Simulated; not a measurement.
# PaZn (NaTl-type structure)

The computed numbers are results of PBEsol, scalar-relativistic (collinear spin) in a plane-wave PAW code at 420 eV, Γ-centred 8×8×8 mesh, 0.05 eV Gaussian smearing. The datasets are the program's generated set soft_2.

```yaml
crystal:
  lattice:
    - [0.00000, 3.41417, 3.41417]
    - [3.41417, 0.00000, 3.41417]
    - [3.41417, 3.41417, 0.00000]
  atoms:
    - { symbol: Pa, position: [0.75000, 0.75000, 0.75000] }
    - { symbol: Pa, position: [0.50000, 0.50000, 0.50000] }
    - { symbol: Zn, position: [0.00000, 0.00000, 0.00000] }
    - { symbol: Zn, position: [0.25000, 0.25000, 0.25000] }
```

The structure was built from a prototype; whether the compound forms in it isn't claimed.

Magnetic state: ferromagnetic, site spin moments Pa 0.20 μB.

Cell and atoms are those of this level's equilibrium.

The cell has space group Fd-3m (read at 0.01 Å). In it the stress is -0.03, -0.03, -0.03, 0.00, 0.00, 0.00 GPa and the largest force component 0.000 eV/Å. Each change below starts from this cell, without further relaxation. Stress is in GPa, positive in compression, in the order xx, yy, zz, yz, xz, xy; energies are counted from the cell above and are free energies with the smearing's entropy, which match forces and stress in a metal.

Task: What stress follows from an engineering strain of 2 % in xz, atoms carried along?

Result: -0.04, 0.05, -0.04, 0.00, 0.05, 0.00 GPa; the energy changes by -0.2 meV per cell.
| atom | Fx (eV/Å) | Fy | Fz |
| --- | --- | --- | --- |
| Pa1 | 0.000 | 0.066 | 0.000 |
| Pa2 | 0.000 | -0.066 | 0.000 |
| Zn3 | 0.000 | -0.125 | 0.000 |
| Zn4 | 0.000 | 0.125 | 0.000 |

1 further change ended in another electronic state and is left out.

These numbers lack spin–orbit coupling. Site moments are of spin, integrated over atomic spheres.

Run times: of two timed runs behind this (inputs of 4 atoms), the shorter took 27 s of wall time and the longer 39 s, on 4 threads (processor not recorded). For example: PBEsol single point, 39 s. The program was a development build.
